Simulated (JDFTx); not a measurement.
ZnPt(001) slab cut from bulk ZnPt (space group P4/mmm, indices of the conventional cell, lattice of the Materials Project entry mp-894, not re-optimised): 5 atoms in 5 planes, a 1x1 cell of 8.13 Å² (|a| = 2.851, |b| = 2.851 Å), 6.9 Å between the outermost planes, Pt outermost, slab composition Zn2Pt3, cell height 23.0 Å, 8×8×1 k mesh, Fermi smearing 0.01 Ha, no spin polarisation. Whether this polymorph is the ambient one wasn't checked.

Profiles through the double layer of this slab, charged, in CANDLE, water, 1 M KCl; PBE, GBRV ultrasoft potentials, plane waves to 20/100 Ha, JDFTx (a modified build). z is the height above the outermost atoms, φ the plane-averaged electrostatic potential energy of an electron (zero in the bulk liquid), ρ_b the bound charge of solvent and ions, s the cavity shape function (0 in the solid, 1 in the liquid).

| z (Å) | n (e/Å³) | s | φ (eV) | ρ_b (10⁻³ e/Å³) |
|---|---|---|---|---|
| 1.01 | 0.1738 | 0.00 | -1.850 | -0.02 |
| 1.48 | 0.0389 | 0.00 | -1.247 | -1.88 |
| 1.95 | 0.0088 | 0.01 | -0.302 | -9.95 |
| 2.42 | 0.0020 | 0.14 | -0.083 | -2.52 |
| 2.89 | 0.0004 | 0.42 | -0.053 | 0.05 |
| 3.36 | 0.0001 | 0.72 | -0.042 | 0.00 |
| 3.82 | 0.0000 | 0.96 | -0.035 | -0.02 |
| 4.29 | 0.0000 | 1.00 | -0.030 | -0.01 |
| 4.76 | 0.0000 | 1.00 | -0.026 | -0.01 |
| 5.23 | 0.0000 | 1.00 | -0.022 | -0.01 |
| 5.70 | 0.0000 | 1.00 | -0.019 | -0.01 |
| 6.17 | 0.0000 | 1.00 | -0.016 | -0.01 |
| 6.64 | 0.0000 | 1.00 | -0.014 | -0.01 |
| 7.11 | 0.0000 | 1.00 | -0.012 | -0.01 |
| 7.58 | 0.0000 | 1.00 | -0.010 | -0.01 |

Q: Is the electrode positively or negatively charged, and roughly by how much?

A: Positively: σ = 10.8 μC/cm² per face. The liquid's bound charge is of the opposite sign overall, and far from the surface φ decays with the screening length (3.0 Å).
